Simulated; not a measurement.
In₃PN₂ and its competing phases

All numbers below come from DFT PBE, scalar-relativistic, plane waves, PAW. All cells share a 420 eV cutoff and Γ-centred k meshes spaced about 0.3 Å⁻¹ or finer (0.25 for metals, 2π included). No spin polarisation.

Energies over the elements count from the elements' standard structures at the same level (N₂ as a molecule), with no fitted energy shifts. The references include black phosphorus.

All energies are static (0 K, no zero-point motion). The reference form of P is held partly by dispersion forces, which this level lacks.

The competitors are the elements and 4 reference phases of this chemical system (from databases or known types: InN, InP, InP3, P3N5), relaxed at the same level; other known phases may be missing.

The candidate was reached from: Ag3AuS2 type (P1), changed on relaxing.

```yaml
crystal:
  lattice:
    - [-1.88261, 5.68661, 2.66513]
    - [1.88261, -5.68661, 2.66513]
    - [1.88261, 5.68661, -2.66513]
  atoms:
    - { symbol: In, position: [0.96706, 0.15249, 0.81457] }
    - { symbol: In, position: [0.33792, 0.15249, 0.18543] }
    - { symbol: In, position: [0.56767, 0.06767, 0.50000] }
    - { symbol: P, position: [0.88115, 0.88115, 0.00000] }
    - { symbol: N, position: [0.20414, 0.87587, 0.32827] }
    - { symbol: N, position: [0.54760, 0.87587, 0.67173] }
```

Problem. Where does it stand against these competitors?

Solution. Not stable. Its formation energy is 0.090 eV/atom. The lowest competing mixture at this composition is this:

```
 phase    space group             source  share of atoms  ΔE_f (eV/atom)
    In              -            element          0.5000         -0.0017
N₂ gas              -            element          0.0556           0.000
  P3N5  C2/c (No. 15)  Materials Project          0.4444          -0.258
```

The lowest database cell of In (-0.0017) lies slightly below the reference, hence the non-zero entry.

The mixture lies at -0.116 eV/atom, and the candidate lies 0.21 eV/atom above it. Such a cell could exist only far from equilibrium.
